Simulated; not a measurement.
Ge$_{4}$H:
```xyz
10
Lattice="4.0693 0.0000 0.0000 -2.0347 3.5241 0.0000 0.0000 0.0000 54.0000" Properties=species:S:1:pos:R:3 pbc="T T F"
Ge     0.0000     2.3494    21.6561
Ge     2.0347     1.1747    22.4443
Ge     2.0347     1.1747    24.9253
Ge     0.0000     0.0000    25.7561
Ge     0.0000     0.0000    28.2439
Ge     0.0000     2.3494    29.0747
Ge     0.0000     2.3494    31.5557
Ge     2.0347     1.1747    32.3439
H      0.0000     2.3494    20.0969
H      2.0347     1.1747    33.9031
```
The layer is periodic in x and y and isolated along z.

Relaxed with PBE. DFT-PBE with PAW potentials gives a gap of 0.26 eV.

Problem. What gap does HSE06 give on the same cell (PAW)?

Solution. 0.87 eV, 0.60 eV more. The hybrid was solved on a coarser mesh and at special points; its gap is the smallest among all of these.

```csv
k,v1 PBE,c1 PBE,v1 HSE06,c1 HSE06
Γ,0.00,0.26,0.00,0.87
M,-1.35,0.83,[?],[?]
K,-2.25,2.11,[?],[?]
```

Problem. Top valence (v1) and lowest conduction level (c1) in eV from each method's valence maximum (which need not be a listed point): supply the withheld HSE06 values.

Solution. 
- K, v1 HSE06: -2.44
- K, c1 HSE06: 2.74
- M, v1 HSE06: -1.47
- M, c1 HSE06: 1.45

Cost on shared cores: the PBE run (SCF on a 12×12×1 mesh, then bands and DOS) around 6 core-minutes (rough), the HSE06 run (SCF on 6×6×1, then a few points) roughly 28 core-minutes; the tasks are unlike.

Space group P-3m1 (diamond (111) sheet of 4 bilayers). The layer was typed in or built on a layer type; whether it exists free-standing was not checked. The PBE relaxation kept the symmetry of its start; whether a distortion lowers the energy is not shown. Spin–orbit coupling is left out wherever it is not named.

Potentials: the later of the program's two PAW sets.
